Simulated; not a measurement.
## RaAg3 (BiF3-type structure)

Computed with an electronic-structure code (plane waves, PAW, 600 eV cutoff): PBEsol, scalar-relativistic, no spin polarisation, Γ-centred 8×8×8 mesh, 0.05 eV Gaussian smearing; PAW files: the program's generated set soft_2.

```cif
data_structure
_symmetry_space_group_name_H-M 'Fm-3m'
_symmetry_Int_Tables_number 225
_cell_length_a 7.4785
_cell_length_b 7.4785
_cell_length_c 7.4785
_cell_angle_alpha 90.000
_cell_angle_beta 90.000
_cell_angle_gamma 90.000
_cell_volume 418.26
loop_
_atom_site_label
_atom_site_type_symbol
_atom_site_symmetry_multiplicity
_atom_site_Wyckoff_symbol
_atom_site_fract_x
_atom_site_fract_y
_atom_site_fract_z
_atom_site_occupancy
Ra1 Ra 4 a 0.00000 0.00000 0.00000 1
Ag1 Ag 4 b 0.50000 0.00000 0.00000 1
Ag2 Ag 8 c 0.25000 0.75000 0.75000 1
```

The cell came from substitution into a structure type; no database entry of this phase was matched, which doesn't show that none exists.

The cell above was scaled in volume, its shape and atoms being fixed by the lattice's symmetry. Energies are counted from the cell above.

Cell and atoms are those of this level's equilibrium.

| V (Å³/atom) | ΔE (meV/atom) | P from the stress (GPa) |
| --- | --- | --- |
| 25.095 | 5.85 | 1.87 |
| 25.618 | 1.40 | 0.88 |
| 26.141 | 0.00 | 0.00 |
| 26.664 | 1.29 | -0.77 |
| 27.187 | 4.96 | -1.46 |

Task: Do the energies and the pressures agree? Compare −ΔE/ΔV between neighbouring points (1 meV/Å³ = 0.1602 GPa) with the mean of their pressures.

Result: 
```
interval (Å³/atom)  −ΔE/ΔV (GPa)  mean P (GPa)
    25.10 to 25.62           1.4           1.4
    25.62 to 26.14           0.4           0.4
    26.14 to 26.66          -0.4          -0.4
    26.66 to 27.19          -1.1          -1.1
```
They differ by 0.01 GPa at most.

Task: What do the two routes give for V0, B0 and B0′?

Result: A third-order Birch–Murnaghan fit of the energies: V0 = 26.14 Å³/atom, B0 = 41 GPa, B0′ = 5.2. A polynomial of P in ln V, with B = −dP/d ln V at P = 0: V0 = 26.14 Å³/atom, B0 = 41 GPa, B0′ = 5.2.

B0·V0 = 41.2 GPa × 26.14 Å³ = 6.72 eV/atom sets the scale: near the minimum ΔE ≈ ½ B0 V0 x², with x = V/V0 − 1, and a pressure of 0.4 GPa squeezes the volume by about 1 %. At the ends of the curve: x = −4.0 % predicts 5.4 meV/atom and the run gives 5.9; x = +4.0 % predicts 5.4 meV/atom and the run gives 5.0. The curve is steeper than the parabola on the compressed side and flatter on the expanded side: the bulk modulus rises with pressure.

These numbers lack spin–orbit coupling. The run is a metal.

Timing: 5 of the runs behind this (PBEsol single point; inputs of 4 atoms) took 4.3 to 17 s of wall time each (median 4.5 s), on 4 threads (processor not recorded). The program was a development build.
